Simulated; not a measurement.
Clean, relaxed (110) surface of Ta, space group Im-3m (No. 229) (top face towards +c; held atoms: 1, 2, 3, 4, 5, 6, 7, 8, 9):

```
CELL_PARAMETERS angstrom
8.53454 0.00000 0.00000
-2.84485 8.04644 0.00000
0.00000 0.00000 20.64562
ATOMIC_POSITIONS crystal
Ta 0.16667 0.16667 0.38749
Ta 0.16667 0.50000 0.38749
Ta 0.16667 0.83333 0.38749
Ta 0.50000 0.16667 0.38749
Ta 0.50000 0.50000 0.38749
Ta 0.50000 0.83333 0.38749
Ta 0.83333 0.16667 0.38749
Ta 0.83333 0.50000 0.38749
Ta 0.83333 0.83333 0.38749
Ta 0.33333 0.33333 0.49783
Ta 0.33333 0.66667 0.49783
Ta 0.33333 0.00000 0.49783
Ta 0.66667 0.33333 0.49783
Ta 0.66667 0.66667 0.49783
Ta 0.66667 0.00000 0.49783
Ta 0.00000 0.33333 0.49783
Ta 0.00000 0.66667 0.49783
Ta 0.00000 0.00000 0.49783
Ta 0.50000 0.50000 0.60795
Ta 0.50000 0.83333 0.60795
Ta 0.50000 0.16667 0.60795
Ta 0.83333 0.50000 0.60795
Ta 0.83333 0.83333 0.60795
Ta 0.83333 0.16667 0.60795
Ta 0.16667 0.50000 0.60795
Ta 0.16667 0.83333 0.60795
Ta 0.16667 0.16667 0.60795
```

The calculation used DFT PBE+D3(BJ), scalar-relativistic, plane waves, PAW. Cutoff 420 eV; k points 3×3×1 on the computed 40-atom cell (Γ-centred); Gaussian smearing, width 0.10 eV; no spin polarisation. The cell repeats along c with a dipole correction in the vacuum.

SiH3N(CH3)2 is put on the top face, one molecule per 68.7 Å², and relaxed from 2 starts; the cell is lengthened along c to keep the vacuum. E_ads is per molecule, from the clean relaxed slab and the free relaxed molecule; negative means bound; no zero-point or thermal terms, forces under 0.04 eV/Å, and the free molecule is spin-polarised where open-shell. Heights count from the highest slab atom. Δp counts per cell along +c.

```tsv
start	E_ads (eV)	molecule	lowest atom's height (Å)	shortest contact	Δφ top (eV)	Δp (e·Å)
flat, lowest atom H over a hollow Ta-Ta-Ta site	-3.40	splits into H + SiH8C2N	0.81	H–Ta 1.93 Å	-0.81	+0.286
upright, lowest atom H over a bridge Ta-Ta site	-0.46	whole	2.62	H–Ta 2.64 Å	-0.47	+0.177
```

Each end is the local minimum that its start leads to. The pieces were run without spin polarisation.

Spin polarisation was left out, and a magnetic state may lie lower.

Cost: 6 runs of about 2.4 core-hours in all, on AMD EPYC 9R45 (Zen 5) (shared hosts).